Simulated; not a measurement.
A run. Input:

Input:
```yaml
crystal:
  lattice:
    - [3.3146482717, 0.0, 0.0]
    - [-1.6573241358, 2.8705696079, 0.0]
    - [0.0, 0.0, 8.9636]
  atoms:
    - { symbol: Al, position: [0.0, 0.0, 0.014449] }
    - { symbol: Al, position: [0.3333333333, 0.6666666667, 0.250957] }
    - { symbol: N, position: [0.0, 0.0, 0.250957] }
    - { symbol: N, position: [0.3333333333, 0.6666666667, 0.486885] }
    - { symbol: Al, position: [0.0, 0.0, 0.486885] }
    - { symbol: Sc, position: [0.3333333333, 0.6666666667, 0.749799] }
    - { symbol: N, position: [0.0, 0.0, 0.749799] }
    - { symbol: N, position: [0.3333333333, 0.6666666667, 0.014449] }
kpoints:
  mp_grid: { grid: [8, 8, 3] }
basis: { xc_grid: 2 }
hamiltonian:
  xc: pbesol
  pseudopotentials: { paw: { folder: ./paw }, kind: paw }
scf:
  occupations: { method: gaussian, width: 0.05 }
relax:
  f_tol: 0.02
  max_steps: 150
  cell: {}
output: { eigenvalues: true }
```

Output (shortened):

```
Pseudopotential: Al, paw, valence charge 3
Pseudopotential: N, paw, valence charge 5
Pseudopotential: Sc, paw, valence charge 11
Functional definition: PBEsol
Crystal: 8 atoms, lattice volume = 85.288 Å³
Basis set: ecut = 420 eV, 1685 PW (Γ), exchange–correlation on 48×48×120 points (8 copies of the dense FFT grid, shifted against one another)
Bands: 28, of which v1, the nominal top of the filled ones, is band 20 counted from 1 (19 counted from 0)
Symmetry: 6 space group operations
Space group: P3m1 (ITA 156), of the structure as read, at distance tolerance 4.4e-5 Å
k-points: 25 of 192 (time reversal used)
SCF 1 converged in 12 iterations: F = -5209.924673 eV  dr2 = 2.90e-8
relax step   1: F+E_penalty+E_count = -5209.92467337 eV  Δ(F+E_penalty+E_count) = +0.000e0 eV  max|allowed force component| = 1.407e-1 eV/Å  Δτ_max = 0.0000 Å  P = +4.584 GPa  Ω = 85.288 Å³  (12 SCF iters, dr2 threshold 1.00e-7 eV, accepted)
Crystal: 8 atoms, lattice volume = 85.335 Å³
SCF 2 converged in 6 iterations: F = -5210.100828 eV  dr2 = 4.53e-7
relax step   2: F+E_penalty+E_count = -5210.10082760 eV  Δ(F+E_penalty+E_count) = -1.762e-1 eV  max|allowed force component| = 1.822e-1 eV/Å  Δτ_max = 0.0250 Å  P = +2.527 GPa  Ω = 85.335 Å³  energy of the carried Pulay correction = -7.440e-5 eV  (6 SCF …
Crystal: 8 atoms, lattice volume = 84.262 Å³
Basis set: ecut = 420 eV, 1647 PW (Γ), exchange–correlation on 48×48×120 points (8 copies of the dense FFT grid, shifted against one another)
SCF 3 converged in 7 iterations: F = -5210.299201 eV  dr2 = 1.55e-7
relax step   3: F+E_penalty+E_count = -5210.29920089 eV  Δ(F+E_penalty+E_count) = -1.984e-1 eV  max|allowed force component| = 2.221e-1 eV/Å  Δτ_max = 0.0256 Å  P = +2.913 GPa  Ω = 84.262 Å³  energy of the carried Pulay correction = +1.625e-3 eV  (7 SCF …
Crystal: 8 atoms, lattice volume = 86.053 Å³
Basis set: ecut = 420 eV, 1661 PW (Γ), exchange–correlation on 48×48×120 points (8 copies of the dense FFT grid, shifted against one another)
SCF 4 converged in 6 iterations: F = -5210.307421 eV  dr2 = 7.10e-7
relax step   4: F+E_penalty+E_count = -5210.30742136 eV  Δ(F+E_penalty+E_count) = -8.220e-3 eV  max|allowed force component| = 1.012e-1 eV/Å  Δτ_max = 0.0115 Å  P = -1.345 GPa  Ω = 86.053 Å³  energy of the carried Pulay correction = -1.200e-3 eV  (6 SCF …
Crystal: 8 atoms, lattice volume = 85.294 Å³
Basis set: ecut = 420 eV, 1659 PW (Γ), exchange–correlation on 48×48×120 points (8 copies of the dense FFT grid, shifted against one another)
SCF 5 converged in 6 iterations: F = -5210.309205 eV  dr2 = 2.58e-7
relax step   5: F+E_penalty+E_count = -5210.30920470 eV  Δ(F+E_penalty+E_count) = -1.783e-3 eV  max|allowed force component| = 2.125e-1 eV/Å  Δτ_max = 0.0083 Å  P = +0.451 GPa  Ω = 85.294 Å³  energy of the carried Pulay correction = -8.732e-6 eV  (6 SCF …
Crystal: 8 atoms, lattice volume = 85.452 Å³
SCF 6 converged in 5 iterations: F = -5210.311815 eV  dr2 = 2.17e-7
relax step   6: F+E_penalty+E_count = -5210.31181520 eV  Δ(F+E_penalty+E_count) = -2.611e-3 eV  max|allowed force component| = 1.045e-2 eV/Å  Δτ_max = 0.0102 Å  P = -0.004 GPa  Ω = 85.452 Å³  energy of the carried Pulay correction = -2.582e-4 eV  (5 SCF …
Crystal: 8 atoms, lattice volume = 85.452 Å³
SCF 7 converged in 7 iterations: F = -5210.318993 eV  dr2 = 2.33e-11
relax step   7: F+E_penalty+E_count = -5210.31899314 eV  Δ(F+E_penalty+E_count) = -7.178e-3 eV  max|allowed force component| = 1.030e-2 eV/Å  Δτ_max = 0.0000 Å  P = +0.126 GPa  Ω = 85.452 Å³  stress off target by 2.61e-1 GPa  SCF on the basis re-selected at …
Crystal: 8 atoms, lattice volume = 85.497 Å³
SCF 8 converged in 5 iterations: F = -5210.319101 eV  dr2 = 3.48e-8
relax step   8: F+E_penalty+E_count = -5210.31910135 eV  Δ(F+E_penalty+E_count) = -1.082e-4 eV  max|allowed force component| = 1.699e-3 eV/Å  Δτ_max = 0.0020 Å  P = +0.012 GPa  Ω = 85.497 Å³  energy of the carried Pulay correction = -6.697e-5 eV  (5 SCF …
Crystal: 8 atoms, lattice volume = 85.497 Å³
SCF 9 converged in 6 iterations: F = -5210.319137 eV  dr2 = 2.61e-11
relax step   9: F+E_penalty+E_count = -5210.31913719 eV  Δ(F+E_penalty+E_count) = -3.584e-5 eV  max|allowed force component| = 1.682e-3 eV/Å  Δτ_max = 0.0000 Å  P = +0.012 GPa  Ω = 85.497 Å³  stress off target by 2.59e-2 GPa  SCF on the basis re-selected at …
SCF converged after 6 iterations
Free energy (F): -5210.319137 eV
Harris-Foulkes:  -5210.319137 eV  (|F-HF|=1.55e-11)
Internal energy: -5210.319137 eV  (E = F + TS)
E sigma→0 (E₀):  -5210.319137 eV
Fermi energy:    10.466948 eV
--- Per-component energies (eV) ---
  E_band       = -70.898706
  E_kinetic    = 810.580325
  E_local      = -1967.276652  (includes V_loc(G=0)·N_el)
  E_nonlocal   = 308.033025
  E_hartree    = 771.718264
  E_xc         = -440.969360
  E_vxc        = -503.860829  (∫ρ·V_xc dr)
  E_paw        = -2828.907876  (= ΣΔE_a)
  E_vpaw       = -261.814644  (= ΣTr[D̂ρ^β])
  E_aug_tail   = 0.003538  (compensation charges beyond the density's cutoff)
  E_ewald      = -1863.799239
  E_core_change = 0.298838  (= ΣΔE_core)
  E_smearing   =  0.000000  (= −TS)
  E_closure    = 0.000000  (closes the sum)
  Σ components = -5210.319137   (vs F -5210.319137, Δ=0.00e0)
--- Forces (eV/Å), atoms counted from 1 ---
  atom   1  Al     0.00000000     0.00000000    -0.00068872
  atom   2  Al     0.00000000     0.00000000    -0.00004652
  atom   3  N      0.00000000     0.00000000     0.00032341
  atom   4  N      0.00000000     0.00000000    -0.00168253
  atom   5  Al     0.00000000     0.00000000     0.00036924
  atom   6  Sc     0.00000000     0.00000000     0.00008811
  atom   7  N      0.00000000     0.00000000     0.00004471
  atom   8  N      0.00000000     0.00000000     0.00159091
  max |Σ_I F_I| component: 1.39e-6 eV/Å
--- Stress (GPa, compression-positive) ---
        0.025949       0.000000       0.000000
        0.000000       0.025949       0.000000
        0.000000       0.000000      -0.016149
  P = ⅓ Tr σ = 0.0119 GPa (0.119 kbar)
--- Band table (eV; the first three rows and the last of 25) ---
  k-point 0: bands = ["-37.8194", "-16.7969", "-16.5911", "-16.5911", "-6.8547", "-5.3482", "-4.6354", "-3.4847", "3.6587", "5.4377", "5.6731", "6.0379", "6.0379", "6.4009", "6.4009", "6.7075", "6.7075", "7.6788", "7.6788", "9.0925", "11.9033", "13.6121", …
  k-point 1: bands = ["-37.8194", "-16.7969", "-16.5911", "-16.5911", "-6.7631", "-5.7104", "-4.1719", "-3.6609", "3.6659", "4.7101", "6.0674", "6.0674", "6.2580", "6.2580", "6.8833", "6.9065", "6.9065", "7.5864", "7.5864", "8.3221", "12.4566", "13.4274", …
  k-point 2: bands = ["-37.8141", "-16.7889", "-16.6604", "-16.6046", "-6.6969", "-5.2317", "-4.5041", "-3.4563", "3.7875", "4.7929", "4.8439", "5.8688", "5.8748", "6.4584", "6.5487", "6.5841", "7.2299", "7.2759", "7.7471", "8.8217", "12.6917", "13.7415", …
  k-point 24: bands = ["-37.7796", "-16.9980", "-16.7853", "-16.7366", "-4.8552", "-4.5161", "-4.3238", "-3.1628", "2.6436", "3.0614", "3.7117", "3.7870", "4.5020", "5.8065", "6.2608", "6.6134", "7.0809", "7.9090", "8.1773", "8.2804", "11.8436", "12.2984", …
--- Relaxed structure (7 steps of the walk, 7 accepted, 2 SCFs on fresh bases) ---
  F+E_penalty+E_count = -5210.31913719 eV   max|allowed force component| = 1.682e-3 eV/Å   (the final SCF, on the basis selected at the relaxed cell)
  cell:  # Å, volume = 85.4966 Å³
    - [3.4355768288932262, -2.9920667654006567e-11, -3.728922295303348e-18]
    - [-1.717788414420701, 2.9752968104896773, 4.2285031541227645e-18]
    - [-1.0083895830322658e-17, 7.381924086122287e-18, 8.364097343532526]
  atoms:
    - { symbol: Al, position: [-2.5599943385929966e-19, -3.6632624970664776e-17, 0.010018368406774544] }
    - { symbol: Al, position: [0.33333333333333337, 0.6666666666666667, 0.2505238443418578] }
    - { symbol: N, position: [0.0, -3.69705082445427e-17, 0.25052049760541417] }
    - { symbol: N, position: [0.33333333333333337, 0.6666666666666667, 0.48826949206064485] }
    - { symbol: Al, position: [2.3963918413651424e-19, -3.735829027179018e-17, 0.4910324815947975] }
    - { symbol: Sc, position: [0.33333333333333337, 0.6666666666666667, 0.7505227931492001] }
    - { symbol: N, position: [0.0, -3.706825089881305e-17, 0.7505179167088614] }
    - { symbol: N, position: [0.33333333333333337, 0.6666666666666667, 0.01277460613244988] }
```

Cost: very roughly 100 core-seconds on shared cores.

Space group: P3m1 at the start, P-6m2 (within a small tolerance) once relaxed, as the layers settle into a mirror-symmetric stack. The start of the workflow was typed in or built on a structure type; neither database checked (COD, Materials Project) lists it. Whether it is the stable phase at ambient conditions was not checked. The start's P3m1 symmetry was held in the PBEsol relaxation; whether a distortion lowers the energy is not shown. No spin polarisation was allowed.

Potentials: the earlier of the program's two PAW sets. The files were generated under PBE; for other functionals the program regenerates the frozen cores, and for LDA and PBEsol the local potential too.

The program is a plane-wave DFT code.
